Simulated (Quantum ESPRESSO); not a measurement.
# Electric field gradients in CaCl₂ (changed cell)

```xyz
6
Lattice="6.2482 0.0000 0.0000 0.0000 6.4010 0.0000 0.0000 0.0000 4.2624" Properties=species:S:1:pos:R:3 pbc="T T T"
Ca     3.1241     3.2005     2.1312
Ca     0.0000     0.0000     0.0000
Cl     4.8940     1.1149     2.1312
Cl     1.3543     5.2861     2.1312
Cl     1.7698     2.0856     0.0000
Cl     4.4784     4.3154     0.0000
```
The cell was made here from a computed Materials Project entry: strained by +2 % along the third axis of the standard frame and by -1 % across it, atoms relaxed (PBE without dispersion, pw.x of a modified build of Quantum ESPRESSO, symmetry kept). The parent is CaCl2 in Pnnm; whether this form has been observed was not checked. Stability against distortions was not tested.

Computed: field gradients by PBE PAW (JTH datasets; density from pw.x of Quantum ESPRESSO, gradients reconstructed from it by a script), 25 Ha, k-mesh 4×4×6 through Γ.

| site | site symmetry | Vzz (a.u.) | η_Q | ∣C_Q∣ (MHz) |
|---|---|---|---|---|
| Ca (atoms 1, 2) | 2/m | 0.124 | 0.40 | 1.19 (⁴³Ca) |
| Cl (atoms 3, 4, 5, 6) | m | -0.513 | 0.31 | 9.86 (³⁵Cl) |

Quadrupole moments taken as inputs (sizes, barn, from the tables of PySCF and pymatgen): ⁴³Ca 0.0408, ³⁵Cl 0.0817.

Convention: |Vzz| is the largest principal value, η_Q = (Vxx − Vyy)/Vzz, |C_Q| = |eQVzz/h|. Cores are frozen. Against all-electron runs on small test molecules, this scheme's |Vzz| missed by −3 to −9 % on Cl. Ca had no test against all-electron runs. The structure is static (0 K, no zero-point motion).
